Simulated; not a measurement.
GaP (wurtzite, space group No. 186), the unnamed program at the PBE level (PAW), all energies at zero smearing, with the estimated change up to a 700 eV cutoff added, with one set of potentials and settings (totals compare only within such a set). Cell of 4 atoms (2 Ga, 2 P): -9079.084 eV.

```csv
element,reference phase,E (eV/atom)
Ga,"Cmce, 4 atoms in the cell",-3783.0209
P,"Cmce, 4 atoms in the cell",-755.6743
```

Formation energy per atom, worked out: (-9079.084 − 2×(-3783.0209) − 2×(-755.6743))/4 = -0.423 eV/atom (-41 kJ per mol of atoms), at 0 K, without zero-point energy or fitted corrections.

Space group P6_3mc (wurtzite). The workflow started from a Materials Project entry (that database holds measured and hypothetical structures alike); the Crystallography Open Database copy checked does not list it. It is not the phase usual at ambient conditions (space group No. 216). The cell was relaxed with PBE under the symmetry of its start; whether a distortion lowers the energy is not shown. The references are the lowest solids computed at this level, not always the standard phases. Scalar-relativistic: spin–orbit coupling is off unless named, which matters more the heavier the elements.

Potentials: the later of the program's two PAW sets.
